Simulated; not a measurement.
### Question
GeF₄ in space group I-43m (No. 217; Ge on 2a, F on 8c) is relaxed with PBE in a plane-wave PAW code. What lattice parameters of the conventional cell result?

### Answer
a = 5.839 Å.

### Question
Give the free coordinates with the occupied sites.

### Answer
In one choice of origin and axes:

```csv
atom,site,symmetry,x,y,z
Ge,2a,-43m,0.0000,0.0000,0.0000
F,8c,.3m,0.1694,0.1694,0.1694
```

### Question
Is it a metal or does it have a gap at this level?

### Answer
A gap of 5.69 eV, indirect.

The workflow started from a Materials Project entry (that database holds measured and hypothetical structures alike); the Crystallography Open Database files this formula in space group No. 217, but the cells were not matched. Whether it is the stable phase at ambient conditions was not checked. The PBE relaxation kept the symmetry of its start; whether a distortion lowers the energy is not shown. A crystal of weakly bound molecules computed without a dispersion correction: the cell and the soft elastic constants depend strongly on that. Scalar-relativistic: spin–orbit coupling is off unless named, which matters more the heavier the elements.

Potentials: the earlier of the program's two PAW sets.
